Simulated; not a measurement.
**From formation energies to a reaction energy: CdHg2Br6**

Theory: DFT PBE, scalar-relativistic, plane waves, PAW. All cells share a 420 eV cutoff and Γ-centred k meshes spaced at most about 0.3 Å⁻¹ (about 0.25 or finer for metals, 2π included). No spin polarisation.

The zero of energy is the elements' standard structures at the same level; no fitted shifts are applied. The references include crystalline Br and crystalline Hg.

These are static total energies at zero pressure. No dispersion correction is applied, so the spacing and binding between layers, chains or molecules are poorly described (CdBr2 R-3m, HgBr2 Cmc2_1). Spin–orbit coupling, which can matter for Hg, is left out. The reference form of Br is held partly by dispersion forces, which this level lacks.

A trial structure of CdHg2Br6 (reached from: ordered vacancies on the A sites of perovskite; relaxed: space group Fm-3m (No. 225), a = 10.983 Å) has a formation energy of -0.139 eV/atom. At its composition the lowest mixture among the elements and 9 reference phases computed alike (others may be missing) consists of these:

| phase | source | ΔE_f (eV/atom) |
| --- | --- | --- |
| CdBr2 (R-3m) | Materials Project | -0.887 |
| HgBr2 (Cmc2_1) | COD | -0.488 |

Task: Write the balanced decomposition and find its energy per atom, per formula unit and per mole of formula units.

Result: Balancing Cd, Hg and Br gives CdHg2Br6 → CdBr2 + 2 HgBr2. The left side holds 9 atoms, and the products take 3/9 (CdBr2) and 6/9 (HgBr2) of them. The mixture therefore lies at 3/9 × (-0.887) + 6/9 × (-0.488) = -0.621 eV/atom. The reaction energy is -0.621 − (-0.139) = -0.482 eV/atom. Times 9 atoms that is -4.338 eV per CdHg2Br6, and times 96.485 it is -419 kJ per mole of CdHg2Br6. Decomposition is downhill, so the trial structure is unstable against this mixture.
